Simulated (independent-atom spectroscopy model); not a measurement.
Model calculation of the angle-resolved photoelectron peak ratio of a uniform film on a substrate, with effective attenuation lengths from TPP-2M inelastic mean free paths (nominal band gaps) corrected for elastic scattering by the single-scattering albedo, Dirac-Hartree-Slater cross sections, magic-angle geometry in the dipole approximation. Angles are from the surface normal. Film SrTiO₃ (4.67 g/cm³) on GaAs (5.32 g/cm³), photon energy 1486.7 eV, peaks O 1s (film) and Ga 2p3/2 (substrate).

Attenuation lengths: 1.65 nm for the film peak in the film, 0.771 nm for the substrate peak in the film and 0.826 nm in the substrate.

Question: The model is R = R∞·[1 − exp(−d/(L_f cos θ))]/exp(−d/(L_s cos θ)), with L_f and L_s the lengths of the film and substrate peaks in the film, and R∞ = 0.5663 the ratio of the two bulk signals. How thick is the film?

```
emission angle (°)  film/substrate ratio
                 0                  1.39
                10                  1.44
                20                  1.60
                30                  1.94
                40                  2.65
                45                  3.29
                50                  4.33
                55                  6.15
```

Answer: d = 1.2 nm. At normal emission 1 − exp(−d/L_f) = 0.517 and exp(−d/L_s) = 0.211, which gives R ≈ 1.39.
